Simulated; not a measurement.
Input:

Input:
```yaml
crystal:
  lattice:
    - [5.9935899003, 0.0, 0.0]
    - [0.0, 4.4974846679, 0.0]
    - [0.0, 0.0, 8.4062334528]
  atoms:
    - { symbol: Mg, position: [0.4617369071, 0.25, 0.2040205284] }
    - { symbol: Mg, position: [0.5382630929, 0.75, 0.7959794716] }
    - { symbol: Mg, position: [0.0382630929, 0.75, 0.7040205284] }
    - { symbol: Mg, position: [0.9617369071, 0.25, 0.2959794716] }
    - { symbol: Mg, position: [0.6765937737, 0.75, 0.4371958648] }
    - { symbol: Mg, position: [0.3234062263, 0.25, 0.5628041352] }
    - { symbol: Mg, position: [0.8234062263, 0.25, 0.9371958648] }
    - { symbol: Mg, position: [0.1765937737, 0.75, 0.0628041352] }
    - { symbol: Au, position: [0.2759790394, 0.25, 0.8861476306] }
    - { symbol: Au, position: [0.7240209606, 0.75, 0.1138523694] }
    - { symbol: Au, position: [0.2240209606, 0.75, 0.3861476306] }
    - { symbol: Au, position: [0.7759790394, 0.25, 0.6138523694] }
kpoints:
  mp_grid: { grid: [7, 9, 5] }
  band_path:
    path:
      - [[0.0, 0.0, 0.0], [0.5, 0.0, 0.0], [0.5, 0.5, 0.0], [0.0, 0.5, 0.0], [0.0, 0.0, 0.0], [0.0, 0.0, 0.5], [0.5, 0.0, 0.5], [0.5, 0.5, 0.5], [0.0, 0.5, 0.5], [0.0, 0.0, 0.5]]  # Γ-X-S-Y-Γ-Z-U-R-T-Z
      - [[0.5, 0.0, 0.0], [0.5, 0.0, 0.5]]  # X-U
      - [[0.0, 0.5, 0.0], [0.0, 0.5, 0.5]]  # Y-T
      - [[0.5, 0.5, 0.0], [0.5, 0.5, 0.5]]  # S-R
    npoints: 9
hamiltonian:
  xc: r2scan
  pseudopotentials: { kind: paw }
scf:
  n_extra_bands: 24
  convergence: { dr2_threshold: 0.0000000001 }
  occupations: { method: gaussian, width: 0.1 }
checkpoint: { write: metal.run }
output:
  forces: true
  stress: true
  eigenvalues: true
  cutoff_correction: 700 eV
  dos:
    e_range: [-15.0, 12.0]
    de: 0.05
    nscf_kmesh: { grid: [11, 14, 8] }
    projected: { site_lists: { cell: [Au, Mg] } }
```

Output (shortened):

```
Pseudopotential: Mg, paw, valence charge 10
Pseudopotential: Au, paw, valence charge 19
Functional definition: r2SCAN
Crystal: 12 atoms, lattice volume = 226.599 Å³
Basis set: ecut = 500 eV, 5751 PW (Γ), exchange–correlation on 180×144×256 points (64 copies of the dense FFT grid, shifted against one another)
Bands: 102, of which v1, the nominal top of the filled ones, is band 78 counted from 1 (77 counted from 0)
Symmetry: 8 space group operations
Space group: Pnma (ITA 62), of the structure as read, at distance tolerance 6.1e-5 Å
k-points: 60 of 315
SCF iter   1: F=—  HF=-68071.367583 eV  |F-HF|=—  |Δ(HF+E_count)|=         —  Δρ=9.37e-3  dr2=1.88e-1  dr2_τ=6.90e-2  ethr=1.77e-3  ⟨swp⟩=5.8  Hψ=22785  notcnv=0  defer=500
preconditioner: auto → Kerker (q_TF=auto, 2.564 Å⁻¹)
SCF iter   2: F=—  HF=-68071.461323 eV  |F-HF|=—  |Δ(HF+E_count)|=   9.37e-2  Δρ=3.80e-3  dr2=3.53e-2  dr2_τ=3.66e-3  ethr=1.20e-4  ⟨swp⟩=2.0  Hψ=10053  notcnv=0  defer=1006
SCF iter   3: F=—  HF=-68071.462111 eV  |F-HF|=—  |Δ(HF+E_count)|=   7.89e-4  Δρ=1.49e-3  dr2=6.73e-3  dr2_τ=2.18e-4  ethr=2.26e-5  ⟨swp⟩=2.0  Hψ=6903  notcnv=0  defer=1006
SCF iter   4: F=—  HF=-68071.462792 eV  |F-HF|=—  |Δ(HF+E_count)|=   6.81e-4  Δρ=4.45e-4  dr2=5.71e-4  dr2_τ=1.37e-5  ethr=4.31e-6  ⟨swp⟩=2.0  Hψ=6902  notcnv=0  defer=1006
SCF iter   5: F=—  HF=-68071.462781 eV  |F-HF|=—  |Δ(HF+E_count)|=   1.12e-5  Δρ=1.51e-4  dr2=5.06e-5  dr2_τ=8.00e-6  ethr=3.66e-7  ⟨swp⟩=2.3  Hψ=7735  notcnv=0  defer=1006
SCF iter   6: F=—  HF=-68071.462772 eV  |F-HF|=—  |Δ(HF+E_count)|=   9.18e-6  Δρ=4.62e-5  dr2=2.85e-6  dr2_τ=9.32e-8  ethr=3.25e-8  ⟨swp⟩=2.0  Hψ=8735  notcnv=0  defer=1006
SCF iter   7: F=—  HF=-68071.462899 eV  |F-HF|=—  |Δ(HF+E_count)|=   1.27e-4  Δρ=1.17e-5  dr2=4.82e-7  dr2_τ=2.67e-8  ethr=1.82e-9  ⟨swp⟩=2.0  Hψ=9791  notcnv=0  defer=1006
SCF iter   8: F=—  HF=-68071.462899 eV  |F-HF|=—  |Δ(HF+E_count)|=   1.34e-7  Δρ=2.70e-6  dr2=2.39e-8  dr2_τ=8.57e-10  ethr=3.09e-10  ⟨swp⟩=2.0  Hψ=6913  notcnv=0  defer=1006
SCF iter  11: F=-68071.462899 eV  HF=-68071.462899 eV  |F-HF|=1.46e-11  |Δ(HF+E_count)|=  5.82e-11  Δρ=1.22e-7  dr2=4.76e-11  dr2_τ=2.46e-12  ethr=1.00e-12  ⟨swp⟩=13.0  Hψ=33826  notcnv=0
SCF 1 converged in 11 iterations: F = -68071.462899 eV  dr2 = 4.76e-11
NSCF: frozen V_eff on 112 k-points
NSCF: frozen V_eff on 240 k-points
SCF converged after 11 iterations
Free energy (F): -68071.462899 eV
Harris-Foulkes:  -68071.462899 eV  (|F-HF|=1.46e-11)
Internal energy: -68071.444250 eV  (E = F + TS)
E sigma→0 (E₀):  -68071.453575 eV
Entropy (-TS):   -0.018649 eV (-1.554 meV/atom)
Estimated correction to a cutoff of 700 eV: -0.016957 eV
Fermi energy:    10.961374 eV
--- Per-component energies (eV) ---
  E_band       = -4224.401172
  E_kinetic    = 3023.853766
  E_local      = -21295.198775  (includes V_loc(G=0)·N_el)
  E_nonlocal   = 1052.847403
  E_hartree    = 8139.144709
  E_xc         = -1094.649333
  E_vxc        = -1556.730905  (∫ρ·V_xc dr)
  E_paw        = -41286.267072  (= ΣΔE_a)
  E_vpaw       = -1837.112868  (= ΣTr[D̂ρ^β])
  E_aug_tail   = 0.002814  (compensation charges beyond the density's cutoff)
  E_vtau       = 109.647576  (kinetic-family band-sum trace: ∫τ·v_τ [+ j·A + Jᵃ·Aᵃ] dr)
  E_ewald      = -16610.262801
  E_core_change = -0.914960  (= ΣΔE_core)
  E_smearing   = -0.018649  (= −TS)
  E_closure    = 0.000000  (closes the sum)
  Σ components = -68071.462899   (vs F -68071.462899, Δ=0.00e0)
  [band-id]    e_kinetic+e_local+e_nonlocal+2·e_hartree+e_vxc+e_vpaw+e_augmentation_tail+e_vtau = -4224.401571   (vs E_band -4224.401172, Δ=-3.99e-4)
--- Forces (eV/Å), atoms counted from 1 ---
  atom   1  Mg    -0.00014635     0.00000000     0.00013204
  atom   2  Mg     0.00014635     0.00000000    -0.00013204
  atom   3  Mg     0.00014635     0.00000000     0.00013204
  atom   4  Mg    -0.00014635     0.00000000    -0.00013204
  atom   5  Mg    -0.00008627     0.00000000    -0.00027271
  atom   6  Mg     0.00008627     0.00000000     0.00027271
  atom   7  Mg     0.00008627     0.00000000    -0.00027271
  atom   8  Mg    -0.00008627     0.00000000     0.00027271
  atom   9  Au    -0.00065755     0.00000000     0.00005481
  atom  10  Au     0.00065755     0.00000000    -0.00005481
  atom  11  Au     0.00065755     0.00000000     0.00005481
  atom  12  Au    -0.00065755     0.00000000    -0.00005481
  max |Σ_I F_I| component: 6.51e-19 eV/Å
--- Stress (GPa, compression-positive) ---
        0.000639       0.000000       0.000000
        0.000000       0.001612       0.000000
        0.000000       0.000000       0.001655
  P = ⅓ Tr σ = 0.0013 GPa (0.013 kbar)
--- Band table (eV; the first three rows and the last of 60) ---
  k-point 0: bands = ["-97.4707", "-97.4707", "-97.4707", "-97.4707", "-67.9263", "-67.9263", "-67.9248", "-67.9247", "-67.7326", "-67.7326", "-67.7319", "-67.7319", "-48.2981", "-48.2977", "-48.2975", "-48.2972", "-48.2971", "-48.2970", "-48.2964", …
  k-point 1: bands = ["-97.4707", "-97.4707", "-97.4707", "-97.4707", "-67.9263", "-67.9263", "-67.9248", "-67.9247", "-67.7326", "-67.7326", "-67.7319", "-67.7319", "-48.2980", "-48.2978", "-48.2974", "-48.2972", "-48.2971", "-48.2971", "-48.2964", …
  k-point 2: bands = ["-97.4707", "-97.4707", "-97.4707", "-97.4707", "-67.9263", "-67.9263", "-67.9248", "-67.9247", "-67.7326", "-67.7326", "-67.7319", "-67.7319", "-48.2980", "-48.2979", "-48.2973", "-48.2973", "-48.2971", "-48.2971", "-48.2964", …
  k-point 59: bands = ["-97.4707", "-97.4707", "-97.4707", "-97.4707", "-67.9257", "-67.9257", "-67.9254", "-67.9253", "-67.7323", "-67.7323", "-67.7322", "-67.7322", "-48.2979", "-48.2979", "-48.2978", "-48.2978", "-48.2969", "-48.2968", "-48.2967", …
```

Cost: very roughly 8 core-minutes on shared cores.

The first step of the workflow began from a Materials Project structure, measured or hypothetical; the Crystallography Open Database files this formula in space group No. 62, but the cells were not matched. Its standing as an ambient phase is unchecked. The cell was relaxed with r²SCAN under the symmetry of its start; whether a distortion lowers the energy is not shown. Spin–orbit coupling is left out wherever it is not named.

Potentials: the later of the program's two PAW sets.

The program is a plane-wave DFT code.
